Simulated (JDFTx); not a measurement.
An input for a modified build of JDFTx (TiSi(001), vacuum; bohr, hartree) and the course of its log:

```
lattice \
  6.8629939558 0.0000000000 0.0000000000 \
  0.0000000000 9.4363096088 0.0000000000 \
  0.0000000000 0.0000000000 50.4556875275
coords-type Lattice
ion Si 0.2500000000 0.8554000000 -0.1326665640 0
ion Si 0.7500000000 0.1446000000 -0.1112371810 0
ion Si 0.2500000000 0.6446000000 -0.0107146920 0
ion Si 0.7500000000 0.3554000000 0.0107146920 0
ion Si 0.2500000000 0.8554000000 0.1112371810 0
ion Si 0.7500000000 0.1446000000 0.1326665640 0
ion Ti 0.7500000000 0.8525886080 -0.1961076953 0
ion Ti 0.2500000000 0.3739079681 -0.1640944845 0
ion Ti 0.7500000000 0.6282200000 -0.0791028630 0
ion Ti 0.2500000000 0.1282200000 -0.0428490100 0
ion Ti 0.7500000000 0.8717800000 0.0428490100 0
ion Ti 0.2500000000 0.3717800000 0.0791028630 0
ion Ti 0.7500000000 0.6260920319 0.1640944845 0
ion Ti 0.2500000000 0.1474113920 0.1961076953 0
ion-species pseudo/si_pbe_v1.upf
ion-species pseudo/ti_pbe_v1.4.upf
elec-cutoff 20 100
elec-ex-corr gga-PBE
coulomb-interaction Slab 001
coulomb-truncation-embed 0 0 0
kpoint-folding 6 4 1
elec-smearing Fermi 0.01
elec-n-bands 80
electronic-scf nIterations 100 energyDiffThreshold 1e-09
wavefunction read vac.wfns
elec-initial-eigenvals vac.eigenvals
dump-name vac3.$VAR
dump End State Ecomponents EigStats BandEigs Forces ElecDensity IonicPositions Fillings Kpoints Dtot
```

```
[one cycle in 5 is shown, and the last three; fluid-solver lines are left out]
	FillingsUpdate:  mu: -0.137828506  nElectrons: 120.000000
SCF: Cycle:  0   F: -490.568334560574385   dF: +5.927e-06   |Residual|: 4.725e-04   |deigs|: 3.124e-05
	FillingsUpdate:  mu: -0.137827062  nElectrons: 120.000000
SCF: Cycle:  5   F: -490.568340778920003   dF: -1.159e-07   |Residual|: 4.030e-05   |deigs|: 1.956e-05
	FillingsUpdate:  mu: -0.137834240  nElectrons: 120.000000
SCF: Cycle: 10   F: -490.568341024456856   dF: -4.620e-08   |Residual|: 5.373e-06   |deigs|: 2.134e-05
	FillingsUpdate:  mu: -0.137847309  nElectrons: 120.000000
SCF: Cycle: 15   F: -490.568341224762889   dF: -4.241e-08   |Residual|: 2.171e-06   |deigs|: 1.625e-05
	FillingsUpdate:  mu: -0.137863719  nElectrons: 120.000000
SCF: Cycle: 20   F: -490.568341433079297   dF: -3.423e-08   |Residual|: 6.282e-07   |deigs|: 1.110e-05
	FillingsUpdate:  mu: -0.137864802  nElectrons: 120.000000
SCF: Cycle: 25   F: -490.568341691659214   dF: -3.215e-08   |Residual|: 1.911e-06   |deigs|: 8.658e-06
	FillingsUpdate:  mu: -0.137865046  nElectrons: 120.000000
SCF: Cycle: 30   F: -490.568341829115298   dF: -2.614e-08   |Residual|: 3.745e-06   |deigs|: 6.676e-06
	FillingsUpdate:  mu: -0.137865416  nElectrons: 120.000000
SCF: Cycle: 35   F: -490.568341912690698   dF: -1.119e-08   |Residual|: 4.347e-06   |deigs|: 2.555e-06
	FillingsUpdate:  mu: -0.137865470  nElectrons: 120.000000
SCF: Cycle: 40   F: -490.568341962612749   dF: -9.248e-09   |Residual|: 2.032e-06   |deigs|: 2.224e-06
	FillingsUpdate:  mu: -0.137865164  nElectrons: 120.000000
SCF: Cycle: 45   F: -490.568341992184912   dF: -6.336e-09   |Residual|: 2.279e-06   |deigs|: 1.290e-06
	FillingsUpdate:  mu: -0.137864879  nElectrons: 120.000000
SCF: Cycle: 50   F: -490.568342010193874   dF: -2.589e-09   |Residual|: 1.906e-07   |deigs|: 8.079e-07
	FillingsUpdate:  mu: -0.137865030  nElectrons: 120.000000
SCF: Cycle: 55   F: -490.568342029809855   dF: -2.749e-09   |Residual|: 2.192e-07   |deigs|: 1.225e-06
	FillingsUpdate:  mu: -0.137864972  nElectrons: 120.000000
SCF: Cycle: 60   F: -490.568342052685011   dF: -4.633e-09   |Residual|: 5.634e-07   |deigs|: 1.797e-06
	FillingsUpdate:  mu: -0.137865153  nElectrons: 120.000000
SCF: Cycle: 65   F: -490.568342085992754   dF: -1.358e-08   |Residual|: 1.135e-06   |deigs|: 6.136e-06
	FillingsUpdate:  mu: -0.137865101  nElectrons: 120.000000
SCF: Cycle: 70   F: -490.568342151491436   dF: -1.477e-08   |Residual|: 2.320e-06   |deigs|: 6.054e-06
	FillingsUpdate:  mu: -0.137865196  nElectrons: 120.000000
SCF: Cycle: 75   F: -490.568342212261086   dF: -1.218e-08   |Residual|: 3.506e-06   |deigs|: 4.672e-06
	FillingsUpdate:  mu: -0.137865115  nElectrons: 120.000000
SCF: Cycle: 80   F: -490.568342289671421   dF: -1.279e-08   |Residual|: 5.053e-06   |deigs|: 3.858e-06
	FillingsUpdate:  mu: -0.137865767  nElectrons: 120.000000
SCF: Cycle: 85   F: -490.568342328647645   dF: -4.195e-09   |Residual|: 5.217e-06   |deigs|: 1.405e-06
	FillingsUpdate:  mu: -0.137865257  nElectrons: 120.000000
SCF: Cycle: 90   F: -490.568342397360539   dF: -2.178e-08   |Residual|: 7.544e-06   |deigs|: 6.405e-06
	FillingsUpdate:  mu: -0.137864694  nElectrons: 120.000000
SCF: Cycle: 95   F: -490.568342432262625   dF: -6.957e-09   |Residual|: 6.586e-06   |deigs|: 1.560e-06
	FillingsUpdate:  mu: -0.137864636  nElectrons: 120.000000
SCF: Cycle: 97   F: -490.568342437501258   dF: -2.494e-09   |Residual|: 6.813e-06   |deigs|: 4.617e-07
	FillingsUpdate:  mu: -0.137864704  nElectrons: 120.000000
SCF: Cycle: 98   F: -490.568342440231618   dF: -2.730e-09   |Residual|: 6.879e-06   |deigs|: 5.237e-07
	FillingsUpdate:  mu: -0.137864522  nElectrons: 120.000000
SCF: Cycle: 99   F: -490.568342442826463   dF: -2.595e-09   |Residual|: 7.011e-06   |deigs|: 5.019e-07
SCF: None of the convergence criteria satisfied after 100 iterations.
IonicMinimize: Iter:   0  F: -490.568342442826463  |grad|_K:  0.000e+00
IonicMinimize: Converged (|grad|_K<1.000000e-04).
```

This run gave no converged result. The loop ran out of cycles short of its threshold. It has stalled and not diverged: the last ten energies span 5e-08 Ha, so the total is near its end, but levels, forces and charges aren't shown converged.
